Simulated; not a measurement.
Input file for the program:

Input:
```yaml
crystal:
  lattice:
    - [3.6622956754, 0.0, 0.0]
    - [-1.8311478377, 3.171641091, 0.0]
    - [0.0, 0.0, 11.7960400496]
  atoms:
    - { symbol: La, position: [0.0, 0.0, 0.0] }
    - { symbol: La, position: [0.0, 0.0, 0.5] }
    - { symbol: La, position: [0.3333333333, 0.6666666667, 0.25] }
    - { symbol: La, position: [0.6666666667, 0.3333333333, 0.75] }
kpoints:
  mp_grid: { grid: [13, 13, 4] }
  band_path:
    path:
      - [[0.0, 0.0, 0.0], [0.5, 0.0, 0.0], [0.3333333333, 0.3333333333, 0.0], [0.0, 0.0, 0.0], [0.0, 0.0, 0.5], [0.5, 0.0, 0.5], [0.3333333333, 0.3333333333, 0.5], [0.0, 0.0, 0.5]]  # Γ-M-K-Γ-A-L-H-A
      - [[0.5, 0.0, 0.5], [0.5, 0.0, 0.0]]  # L-M
      - [[0.3333333333, 0.3333333333, 0.5], [0.3333333333, 0.3333333333, 0.0]]  # H-K
    npoints: 12
basis: { xc_grid: 2 }
hamiltonian:
  xc: pbe
  dispersion: d3bj
  pseudopotentials: { paw: { folder: ./paw }, kind: paw }
scf:
  n_extra_bands: 8
  convergence: { dr2_threshold: 0.0000000001 }
  occupations: { method: gaussian, width: 0.1 }
checkpoint: { write: metal.run }
output:
  forces: true
  stress: true
  eigenvalues: true
  cutoff_correction: 700 eV
  dos:
    e_range: [-15.0, 12.0]
    de: 0.05
    nscf_kmesh: { grid: [20, 20, 6] }
    projected: { site_lists: { cell: [La] } }
```

Output (shortened):

```
La: projections on atomic orbitals take those of the free atom [Kr 4d10] 4f0 5s2 5p6 5d1 6s2, of charge +0.00 (hamiltonian.pseudopotentials.projection_atoms) …
Pseudopotential: La, paw, valence charge 11
Functional definition: PBE
Crystal: 4 atoms, lattice volume = 137.017 Å³
Basis set: ecut = 420 eV, 2667 PW (Γ), exchange–correlation on 50×50×160 points (8 copies of the dense FFT grid, shifted against one another)
Bands: 30, of which v1, the nominal top of the filled ones, is band 22 counted from 1 (21 counted from 0)
Symmetry: 24 space group operations
Space group: P63/mmc (ITA 194), of the structure as read, at distance tolerance 5.2e-5 Å
k-points: 63 of 676
SCF iter   1: F=—  HF=-25003.286976 eV  |F-HF|=—  |Δ(HF+E_count)|=         —  Δρ=2.37e-2  dr2=8.51e-1  ethr=3.10e-3  ⟨swp⟩=7.0  Hψ=10255  notcnv=0
preconditioner: auto → Kerker (q_TF=auto, 2.258 Å⁻¹)
SCF iter   2: F=—  HF=-25003.057316 eV  |F-HF|=—  |Δ(HF+E_count)|=   2.30e-1  Δρ=1.28e-2  dr2=2.62e-1  ethr=1.94e-3  ⟨swp⟩=3.8  Hψ=3162  notcnv=0  defer=131
SCF iter   3: F=—  HF=-25002.941581 eV  |F-HF|=—  |Δ(HF+E_count)|=   1.16e-1  Δρ=1.50e-3  dr2=2.42e-3  ethr=5.95e-4  ⟨swp⟩=5.1  Hψ=4774  notcnv=0  defer=131
SCF iter   4: F=—  HF=-25002.943242 eV  |F-HF|=—  |Δ(HF+E_count)|=   1.66e-3  Δρ=7.19e-4  dr2=9.66e-4  ethr=5.51e-6  ⟨swp⟩=3.0  Hψ=3895  notcnv=0  defer=130
SCF iter   5: F=—  HF=-25002.942932 eV  |F-HF|=—  |Δ(HF+E_count)|=   3.10e-4  Δρ=1.20e-4  dr2=2.59e-5  ethr=2.20e-6  ⟨swp⟩=2.1  Hψ=3108  notcnv=0  defer=128
SCF iter   6: F=—  HF=-25002.942919 eV  |F-HF|=—  |Δ(HF+E_count)|=   1.32e-5  Δρ=1.62e-5  dr2=3.76e-7  ethr=5.88e-8  ⟨swp⟩=2.7  Hψ=3213  notcnv=0  defer=128
SCF iter   7: F=—  HF=-25002.942919 eV  |F-HF|=—  |Δ(HF+E_count)|=   1.12e-7  Δρ=3.07e-6  dr2=2.77e-8  ethr=8.54e-10  ⟨swp⟩=2.4  Hψ=2987  notcnv=0  defer=128
SCF iter   8: F=—  HF=-25002.942919 eV  |F-HF|=—  |Δ(HF+E_count)|=   1.27e-9  Δρ=1.24e-6  dr2=4.75e-9  ethr=6.29e-11  ⟨swp⟩=2.1  Hψ=2597  notcnv=0  defer=128
SCF iter  10: F=-25002.942919 eV  HF=-25002.942919 eV  |F-HF|=0.00e0  |Δ(HF+E_count)|=  1.09e-11  Δρ=4.24e-8  dr2=3.94e-12  ethr=1.00e-12  ⟨swp⟩=19.3  Hψ=12904  notcnv=0
SCF 1 converged in 10 iterations: F = -25002.942919 eV  dr2 = 3.94e-12
NSCF: frozen V_eff on 111 k-points
NSCF: frozen V_eff on 176 k-points
SCF converged after 10 iterations
Free energy (F): -25002.942919 eV
Harris-Foulkes:  -25002.942919 eV  (|F-HF|=0.00e0)
Internal energy: -25002.910240 eV  (E = F + TS)
E sigma→0 (E₀):  -25002.926579 eV
Entropy (-TS):   -0.032679 eV (-8.170 meV/atom)
Estimated correction to a cutoff of 700 eV: -0.001324 eV
Fermi energy:    12.071513 eV
--- Per-component energies (eV) ---
  E_band       = -133.167026
  E_kinetic    = 751.618157
  E_local      = -1167.167880  (includes V_loc(G=0)·N_el)
  E_nonlocal   = 347.843107
  E_hartree    = 403.340358
  E_xc         = -573.419991
  E_vxc        = -582.979822  (∫ρ·V_xc dr)
  E_paw        = -21664.394497  (= ΣΔE_a)
  E_vpaw       = -289.161282  (= ΣTr[D̂ρ^β])
  E_aug_tail   = -0.000003  (compensation charges beyond the density's cutoff)
  E_ewald      = -3098.946991
  E_disp       = -1.782499  (pairwise vdW)
  E_smearing   = -0.032679  (= −TS)
  E_closure    = 0.000000  (closes the sum)
  Σ components = -25002.942919   (vs F -25002.942919, Δ=0.00e0)
  [band-id]    e_kinetic+e_local+e_nonlocal+2·e_hartree+e_vxc+e_vpaw+e_augmentation_tail = -133.167008   (vs E_band -133.167026, Δ=1.79e-5)
--- Forces (eV/Å), atoms counted from 1 ---
  atom   1  La     0.00000000     0.00000000     0.00000000
  atom   2  La     0.00000000     0.00000000     0.00000000
  atom   3  La     0.00000000     0.00000000     0.00000000
  atom   4  La     0.00000000     0.00000000     0.00000000
  max |Σ_I F_I| component: 6.94e-18 eV/Å
--- Stress (GPa, compression-positive) ---
        0.002839       0.000000       0.000000
        0.000000       0.002839       0.000000
        0.000000       0.000000      -0.000720
  P = ⅓ Tr σ = 0.0017 GPa (0.017 kbar)
--- Band table (eV; the first three rows and the last of 63) ---
  k-point 0: bands = ["-20.7335", "-20.5994", "-20.5906", "-20.4502", "-5.2793", "-4.4558", "-4.4469", "-3.7582", "-3.7582", "-3.6434", "-3.6434", "-3.6394", "-3.6394", "-3.5206", "-3.5206", "-3.4907", "8.9046", "10.1913", "10.2563", "10.2690", "12.6033", …
  k-point 1: bands = ["-20.7232", "-20.6489", "-20.5402", "-20.4614", "-5.2196", "-4.7806", "-4.1032", "-3.7495", "-3.7495", "-3.6866", "-3.6866", "-3.5956", "-3.5956", "-3.5703", "-3.5300", "-3.5300", "9.0404", "9.8904", "10.2241", "10.3664", "12.6068", …
  k-point 2: bands = ["-20.6936", "-20.6936", "-20.4932", "-20.4932", "-5.0471", "-5.0471", "-3.7903", "-3.7903", "-3.7244", "-3.7244", "-3.7244", "-3.7244", "-3.5564", "-3.5564", "-3.5564", "-3.5564", "9.4099", "9.4099", "10.3049", "10.3049", "12.8079", …
  k-point 62: bands = ["-20.4135", "-20.4135", "-20.3918", "-20.3918", "-4.8937", "-4.8937", "-4.8126", "-4.8126", "-4.5499", "-4.5499", "-4.4403", "-4.4403", "-3.9949", "-3.9949", "-3.8941", "-3.8941", "10.7920", "10.7920", "11.6329", "11.6329", "12.0162", …
```

Cost: very roughly 100 core-seconds on shared cores.

Space group P6_3/mmc (dhcp (α-La type)). The PBE+D3(BJ) relaxation kept the symmetry of its start. The pairwise dispersion correction was not fitted to metals. Scalar-relativistic: spin–orbit coupling is off unless named, which matters more the heavier the elements.

Potentials: the earlier of the program's two PAW sets.

The program is a plane-wave DFT code.
